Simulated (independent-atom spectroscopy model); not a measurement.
Yb₂FeC₄: microprobe k-ratios

Material: Yb₂FeC₄, density 7.902 g/cm³ (from a DFT-relaxed cell). k-ratios are calculated against notional pure-element standards by Monte Carlo with 8000 tracks; absorption is included, secondary fluorescence is not, and H to Be give no line. Absorption of lines under 1 keV comes from tables that are poor there, so their k-ratios are uncertain by tens of per cent; lines near an edge of the matrix are ill-defined too.

Beam 15 keV at normal incidence, take-off angle 40°.

```
 line  mass share (%)  k-ratio  k / mass fraction  escaping fraction  mean depth (nm)
Yb Lα            76.9    0.680               0.88               0.97              150
Fe Kα            12.4    0.138               1.11               0.96              170
 C Kα            10.7   0.0446               0.42               0.13              250
```

Run: 0.63 s of CPU time on 1 thread of Intel(R) Xeon(R) Processor @ 2.60GHz (shared host), peak memory 0.87 GiB. The time includes the standards where they had not yet been cached.
